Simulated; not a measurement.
A geometry of NiSb away from equilibrium: step 10 of the relaxation of a generated cell, NiSb placed in the AFLOW prototype AB_tP4_131_c_e (B17, as in PtS). All values below come from PBE (plane waves to 420 eV, PAW, scalar-relativistic). Γ-centred k-mesh 9×9×7 on the run's cell (coarser than for final values), Fermi–Dirac smearing 0.05 eV.

```xyz
4
Lattice="4.0437 0.0000 0.0000 0.0000 4.0437 0.0000 0.0000 0.0000 5.7814" Properties=species:S:1:pos:R:3:forces:R:3 pbc="T T T" free_energy=-24646.935 pressure_GPa=4.2
Ni     0.0000     2.0218     0.0000    0.0000    0.0000    0.0000
Ni     2.0218     0.0000     2.8907    0.0000    0.0000    0.0000
Sb     0.0000     0.0000     1.4453    0.0000    0.0000    0.0000
Sb     0.0000     0.0000     4.3360    0.0000    0.0000    0.0000
```

Positions in Å, forces in eV/Å, free energy of the cell in eV (comparable only within this code, potentials and settings). Largest force: all forces are below 0.005 eV/Å; the geometry lies 0.30 eV/atom above the end of its relaxation.

Spin-polarised start, with parallel moments on Ni.

No spin polarisation in the result: the starting moments vanished. A magnetic state may lie lower.

The run could not lose the symmetry of its start, so the end can be a saddle point.

All atoms sit on sites fixed by symmetry, so only the cell could relax.

The end of the path is a generated cell of NiSb: the first start was made by placing the elements on the sites of a structure type, and the end was not matched to a known phase here, so it may be hypothetical.
